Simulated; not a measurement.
An input:

Input:
```yaml
crystal:
  lattice:
    - [-2.9392724237, 2.9392724237, 1.5746244612]
    - [2.9392724237, -2.9392724237, 1.5746244612]
    - [2.9392724237, 2.9392724237, -1.5746244612]
  atoms:
    - { symbol: Sn, position: [0.75, 0.25, 0.5] }
    - { symbol: Sn, position: [0.0, 0.0, 0.0] }
kpoints:
  mp_grid: { grid: [15, 15, 15] }
  band_path:
    path:
      - [[0.0, 0.0, 0.0], [0.0, 0.0, 0.5], [-0.5, 0.5, 0.5], [0.0, 0.0, 0.0], [0.3217487462, 0.3217487462, -0.3217487462]]  # Γ-X-M-Γ-Z
      - [[-0.3217487462, 0.6782512538, 0.3217487462], [-0.5, 0.5, 0.5]]  # Z_0-M
      - [[0.0, 0.0, 0.5], [0.25, 0.25, 0.25], [0.0, 0.5, 0.0], [0.0, 0.0, 0.0]]  # X-P-N-Γ
    npoints: 14
basis: { xc_grid: 2 }
hamiltonian:
  xc: pbe
  dispersion: d3bj
  pseudopotentials: { kind: paw }
scf:
  n_extra_bands: 8
  convergence: { dr2_threshold: 0.0000000001 }
  occupations: { method: gaussian, width: 0.1 }
checkpoint: { write: metal.run }
output:
  forces: true
  stress: true
  eigenvalues: true
  cutoff_correction: 700 eV
  dos:
    e_range: [-15.0, 12.0]
    de: 0.05
    nscf_kmesh: { grid: [22, 22, 22] }
    projected: { site_lists: { cell: [Sn] } }
```

Task: How many symmetry operations and irreducible k-points will the run report?

Result: 16 operations, 288 of 3375 k-points.

Task: With a cutoff of 420 eV, how many plane waves at Γ?

Result: 1109.

It took about 100 core-seconds (a rough figure) on shared server cores.

Space group I4_1/amd (β-Sn type). The PBE+D3(BJ) relaxation kept the symmetry of its start. The pairwise dispersion correction was not fitted to metals. Spin–orbit coupling is left out wherever it is not named.

Potentials: the later of the program's two PAW sets.

The program is a plane-wave DFT code.
